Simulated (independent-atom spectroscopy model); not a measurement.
Angle-resolved photoemission from 0.57 nm WSe₂ on SiO₂

Model calculation of the angle-resolved photoelectron peak ratio of a uniform film on a substrate, with effective attenuation lengths from TPP-2M inelastic mean free paths (nominal band gaps) corrected for elastic scattering by the single-scattering albedo, Dirac-Hartree-Slater cross sections, magic-angle geometry in the dipole approximation. Angles are from the surface normal. Film WSe₂ (8.72 g/cm³) on SiO₂ (2.2 g/cm³), photon energy 1253.6 eV, peaks W 4d5/2 (film) and O 1s (substrate).

Attenuation lengths: 1.48 nm for the film peak in the film, 1.14 nm for the substrate peak in the film and 2.05 nm in the substrate.

The ratio is R = R∞·[1 − exp(−d/(L_f cos θ))]/exp(−d/(L_s cos θ)), with L_f and L_s the first two lengths and R∞ = 0.7106 the ratio of the bulk signals, which holds the third.

```csv
emission angle (°),film/substrate ratio
0,0.375
10,0.382
20,0.407
30,0.455
40,0.540
45,0.606
50,0.698
55,0.832
```
